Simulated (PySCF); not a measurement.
A molecule has these computed properties:

| Item | Value |
|---|---|
| mean static polarisability (B3LYP/def2-TZVP, PySCF; gas phase, geometry B3LYP-D3(BJ)/def2-SVP) | 64.7 bohr³ |
| highest occupied level (PBE/def2-TZVP, PySCF; gas phase, geometry B3LYP-D3(BJ)/def2-SVP) | -5.64 eV |
| mean static polarisability (PBE/def2-TZVP, PySCF; gas phase, geometry B3LYP-D3(BJ)/def2-SVP) | 67.2 bohr³ |
| highest occupied level (B3LYP/def2-TZVP, PySCF; gas phase, geometry B3LYP-D3(BJ)/def2-SVP) | -6.69 eV |
| dipole moment (B3LYP/def2-TZVP, PySCF; gas phase, geometry B3LYP-D3(BJ)/def2-SVP) | 5.08 D |
| orbital gap (PBE/def2-TZVP, PySCF; gas phase, geometry B3LYP-D3(BJ)/def2-SVP) | 4.67 eV |
| dipole moment (PBE/def2-TZVP, PySCF; gas phase, geometry B3LYP-D3(BJ)/def2-SVP) | 5.01 D |
| orbital gap (B3LYP/def2-TZVP, PySCF; gas phase, geometry B3LYP-D3(BJ)/def2-SVP) | 6.18 eV |

Q: Identify it.
(A) C4H5NS2 (SMILES Cc1ncsc1S)
(B) C2H5BO3 (SMILES OB1OCCO1)
(C) C2H10AlN (SMILES N.[CH3][AlH][CH3])
(D) C2H7NSi (SMILES C1NC[SiH2]1)

A: C, C2H10AlN (SMILES N.[CH3][AlH][CH3]). The others differ: C2H7NSi (SMILES C1NC[SiH2]1) has dipole moment 1.00 D (B3LYP/def2-TZVP, PySCF; gas phase, geometry PBE-D3(BJ)/def2-SVP) and dipole moment 1.00 D (PBE/def2-TZVP, PySCF; gas phase, geometry PBE-D3(BJ)/def2-SVP); C2H5BO3 (SMILES OB1OCCO1) has orbital gap 6.22 eV (PBE/def2-TZVP, PySCF; gas phase, geometry PBE0-D3(BJ)/def2-SVP) and highest occupied level -6.42 eV (PBE/def2-TZVP, PySCF; gas phase, geometry PBE0-D3(BJ)/def2-SVP); C4H5NS2 (SMILES Cc1ncsc1S) has orbital gap 3.86 eV (PBE/def2-TZVP, PySCF; gas phase, geometry r2SCAN-D4/def2-SVP) and orbital gap 5.41 eV (B3LYP/def2-TZVP, PySCF; gas phase, geometry r2SCAN-D4/def2-SVP).
